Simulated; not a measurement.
MgO:
Space group P6₃/mmc (No. 194); a = 3.494 Å, b = 3.494 Å, c = 4.195 Å, α = 90.00°, β = 90.00°, γ = 120.00°

```json
[
 {"atom": "Mg", "site": "2c", "symmetry": "-6m2", "x": "0.3333", "y": "0.6667", "z": "0.2500"},
 {"atom": "O", "site": "2d", "symmetry": "-6m2", "x": "0.6667", "y": "0.3333", "z": "0.2500"}
]
```

Relaxed at zero pressure with plane-wave PAW PBEsol.

The volume is lowered by 3 % and shape and atoms relax at that volume. What pressure results, and how do the axes share the change?

4.2 GPa; a -1.1 %, b -1.1 %, c -0.9 %; the energy rises by 4 meV/atom.

The gap sampled on the k-mesh is 3.28 eV before. And after?

3.43 eV.

Give the new structure.


Space group P6₃/mmc (No. 194); a = b = 3.457 Å, c = 4.157 Å, α = β = 90.00°, γ = 120.00°

```csv
atom,site,symmetry,x,y,z
Mg,2c,-6m2,0.3333,0.6667,0.2500
O,2d,-6m2,0.6667,0.3333,0.2500
```

The phase is kept; no other phase was compared at this pressure.

Space group P6_3/mmc. The workflow started from a Materials Project entry (that database holds measured and hypothetical structures alike); the Crystallography Open Database copy checked does not list it. It is not the phase usual at ambient conditions (space group No. 225). The cell was relaxed with PBEsol under the symmetry of its start; its stability against distortions is not shown here.

Potentials: the earlier of the program's two PAW sets. The files were generated under PBE; for other functionals the program regenerates the frozen cores, and for LDA and PBEsol the local potential too.
